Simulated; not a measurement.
## From formation energies to a reaction energy: Lu3BeH3

All numbers below come from an electronic-structure code, DFT PBE, scalar-relativistic, plane waves, PAW. Settings: cutoff 420 eV, Γ-centred meshes spaced at most about 0.3 Å⁻¹, and about 0.25 Å⁻¹ or finer for metals (2π included), Gaussian smearing. No spin polarisation.

Energies over the elements count from the elements' standard structures at the same level (H₂ as a molecule), with no fitted energy shifts.

These are static total energies at zero pressure. With hydrogen, zero-point motion can shift formation energies by some tens of meV/atom.

A trial structure of Lu3BeH3 (reached from: random cell; relaxed: space group Pm-3m (No. 221), a = 5.020 Å) has a formation energy of 0.062 eV/atom. At its composition the lowest mixture among the elements and 4 reference phases computed alike (others may be missing) consists of these:

| phase | source | ΔE_f (eV/atom) |
| --- | --- | --- |
| Lu (solid) | element | 0.000 |
| LuBe13 (Fm-3c) | Materials Project | -0.177 |
| LuH2 (Fm-3m) | COD | -0.658 |

Question: Write the balanced decomposition and find its energy per atom, per formula unit and per mole of formula units.

Answer: Balancing Lu, Be and H gives 26 Lu3BeH3 → 37 Lu + 2 LuBe13 + 39 LuH2. The left side holds 182 atoms, and the products take 37/182 (Lu), 28/182 (LuBe13) and 117/182 (LuH2) of them. The mixture therefore lies at 37/182 × (0.000) + 28/182 × (-0.177) + 117/182 × (-0.658) = -0.450 eV/atom. The reaction energy is -0.450 − (0.062) = -0.512 eV/atom. Times 7 atoms that is -3.584 eV per Lu3BeH3, and times 96.485 it is -346 kJ per mole of Lu3BeH3. Decomposition is downhill, so the trial structure is unstable against this mixture.
